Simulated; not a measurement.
CrO₂:
```
CELL_PARAMETERS angstrom
      4.44434     0.00000     0.00000
      0.00000     4.44434     0.00000
      0.00000     0.00000     2.92150
ATOMIC_POSITIONS crystal
  Cr 0.00000 0.00000 0.50000
  Cr 0.50000 0.50000 0.00000
  O  0.19635 0.19635 0.00000
  O  0.80365 0.80365 0.00000
  O  0.30365 0.69635 0.50000
  O  0.69635 0.30365 0.50000
```
The run started spin-polarised and ended ferromagnetic.

Relaxed with PBE. Special points in fractions of this cell's reciprocal vectors: Γ (0.000, 0.000, 0.000); X (0.000, 0.500, 0.000); M (0.500, 0.500, 0.000); Z (0.000, 0.000, 0.500); R (0.000, 0.500, 0.500); A (0.500, 0.500, 0.500).

Task: List the band energies nearest the Fermi level at these points for the unnamed program at the PBE level (PAW).

Result: In eV from the Fermi level; about four levels below and three above (degenerate sets whole), none deeper than 8.9 eV; points with the same levels are listed once.

```
k                      below                above
---  -----------------------  -------------------
Γ ↑  -1.12 -1.12 -1.10 -0.56  1.10 1.19 3.80 3.80
X ↑  -0.77 -0.77 -0.34 -0.34  0.36 0.36 3.27 3.27
M ↑  -1.46 -1.46 -1.10 -1.10  0.89 0.89 2.69 2.69
Z ↑  -0.69 -0.69 -0.02 -0.02  0.76 0.76 2.43 2.43
R ↑  -1.42 -1.42 -0.69 -0.69  0.93 0.93 1.66 1.66
A ↑  -0.69 -0.69 -0.25 -0.25  0.09 0.09 2.96 2.96
Γ ↓  -1.72 -1.37 -1.37 -0.95  0.98 0.99 1.24 1.24
X ↓  -2.84 -2.84 -1.74 -1.74  1.65 1.65 1.81 1.81
M ↓  -2.52 -2.52 -2.17 -2.17  1.01 1.01 1.26 1.26
Z ↓  -3.53 -3.53 -2.59 -2.59  1.65 1.65 2.14 2.14
R ↓  -3.12 -3.12 -2.06 -2.06  0.71 0.71 2.18 2.18
A ↓  -2.36 -2.36 -1.67 -1.67  1.31 1.31 2.01 2.01
```

Space group P4_2/mnm (rutile). The PBE relaxation kept the symmetry of its start. The final state is ferromagnetic, chosen from 5 collinear starts compared on coarse meshes (ties went to the first, and starts can fall back to one state), not a proven ground state. Textbook magnetic order: ferromagnetic. No Hubbard U is applied. The compound may be a true metal, but semilocal functionals without U, or a wrong spin order, can also close a gap. Point labels follow the cell and symmetry of the run.

Potentials: the later of the program's two PAW sets.
